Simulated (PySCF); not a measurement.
**C3H6BFO (SMILES FCB1CCO1): properties at several levels of theory**

```csv
quantity,value,level,conditions
highest occupied level,-11.69 eV,"HF/def2-TZVP, PySCF",[1]
highest occupied level,-6.77 eV,"PBE/def2-TZVP, PySCF",[2]
highest occupied level,-6.79 eV,"PBE/def2-TZVP, PySCF",[1]
highest occupied level,-7.06 eV,"r2SCAN/def2-TZVP, PySCF",[2]
orbital gap,14.78 eV,"HF/def2-TZVP, PySCF",[1]
orbital gap,5.84 eV,"PBE/def2-TZVP, PySCF",[1]
orbital gap,5.83 eV,"PBE/def2-TZVP, PySCF",[2]
orbital gap,6.47 eV,"r2SCAN/def2-TZVP, PySCF",[2]
```

[1] gas phase, geometry B3LYP-D3(BJ)/def2-SVP. [2] gas phase, geometry PBE0-D3(BJ)/def2-SVP.

Read each number with its level of theory.
